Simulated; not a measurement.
Method: PBE, scalar-relativistic; no spin polarisation; PAW, 600 eV, 12×12×12 k-mesh, Gaussian smearing of 0.05 eV. The datasets are the program's generated set soft_2.

A compound XHg2 has these computed properties.

- Space group: I4/mmm (No. 139)
- Conventional cell: a = 4.374 Å, b = 4.374 Å, c = 11.080 Å, α = 90.00°, β = 90.00°, γ = 90.00°
- Volume: 35.33 Å³/atom
- Band gap: zero (metallic)
- Density of states at the Fermi level: about 0.5 states/(eV·atom)
- Bader charges: X 1.17; Hg -0.58 e
- Formation energy from the elements (0 K, uncorrected): -0.42 eV/atom
- Bulk modulus (Birch–Murnaghan): 20 GPa

Sites: X on 2a, Hg on 4e.

Task: Which element is X?
A. Th
B. Fr
C. Ra
D. Ac

Result: C. X is Ra, so the compound is RaHg2.

The start was a prototype's sites filled with these elements, not a measured cell.

Scalar-relativistic only: spin–orbit splittings of the heavy atoms' levels are missing.

Wall time of the runs with 3 atoms in the input, where recorded: PBE fixed-volume relaxation (7 runs), 60 s to 2 min each; PBE single point, 2.4 min. They ran on 2 threads (processor not recorded). The times give a sense of scale, and aren't a controlled comparison. The program was a development build.
